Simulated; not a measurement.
K$_{2}$HgO$_{2}$ (space group I4/mmm)

```yaml
crystal:
  lattice:
    - [-1.94514, 1.94514, 6.93242]
    - [1.94514, -1.94514, 6.93242]
    - [1.94514, 1.94514, -6.93242]
  atoms:
    - { symbol: K, position: [0.66948, 0.66948, 0.00000] }
    - { symbol: K, position: [0.33052, 0.33052, 0.00000] }
    - { symbol: Hg, position: [0.00000, 0.00000, 0.00000] }
    - { symbol: O, position: [0.85852, 0.85852, 0.00000] }
    - { symbol: O, position: [0.14148, 0.14148, 0.00000] }
```

In each cell atom 5 (O, nearest neighbour Hg at 1.962 Å; its periodic images, 3.89 Å or more away, move with it) moves by s·(0.707, 0.707, 0.000) (along Cartesian [110]), the rest being held.

Level of theory: PBEsol (plane waves to 420 eV, PAW, scalar-relativistic). k mesh 10×10×10 (Γ-centred), Fermi-Dirac smearing 0.05 eV. The energy includes the smearing's −TS. K2HgO2 was relaxed with its symmetry unable to fall. Spin-orbit coupling is left out, though Hg is heavy. ΔE is measured from the undisplaced structure.

The scan covers s from -0.590 to 0.590 Å in 11 points.

Problem. Is the energy the same for equal positive and negative displacements?

Solution. Even: the same for both signs. With its periodic images moving along, the atom's site symmetry in this cell is 4mm.

Problem. What is the energy change at s = 0.590 Å?

Solution. 530 meV/cell.

Problem. What force acts on the atom along the line at s = -0.590 Å?

Solution. 2.49 eV/Å.

Problem. What is the force constant k = d²E/ds² of this move at s = 0?

Solution. 1.92 eV/Å².

(A displaced cell: forces are minus the slopes of the energy, force constants its curvatures, and phonons follow from these.)
